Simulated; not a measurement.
Ga in space group Cmcm (No. 63; Ga on 8g) at seven volumes, LDA (plane waves, PAW), shape and atoms relaxed at each. One row is withheld.

```csv
V (Å³/atom),P (GPa)
17.421,6.71
17.996,?
18.570,1.86
19.144,0.00
19.719,-1.56
20.293,-2.87
20.867,-3.97
```

### Question
Fit the shown pressures and predict the withheld one.

### Answer
P = (3/2)B₀(x^(7/2) − x^(5/2))[1 + (3/4)(B′ − 4)(x − 1)] with x = (V₀/V)^(2/3). Least squares on the six rows gives V₀ = 19.145 Å³/atom, B₀ = 56.7 GPa, B′ = 4.81. At V = 17.996, x = 1.0421 and P = 4.07 GPa. The run itself gave 4.07 GPa.

The first step of the workflow began from a Materials Project structure, measured or hypothetical; the Crystallography Open Database files this formula in space group No. 63, but the cells were not matched. It is not the phase usual at ambient conditions (space group No. 64). Symmetry was held in the LDA relaxation; of distortions, only those at the zone centre were tested.

Potentials: the earlier of the program's two PAW sets. The files were generated under PBE; for other functionals the program regenerates the frozen cores, and for LDA and PBEsol the local potential too.
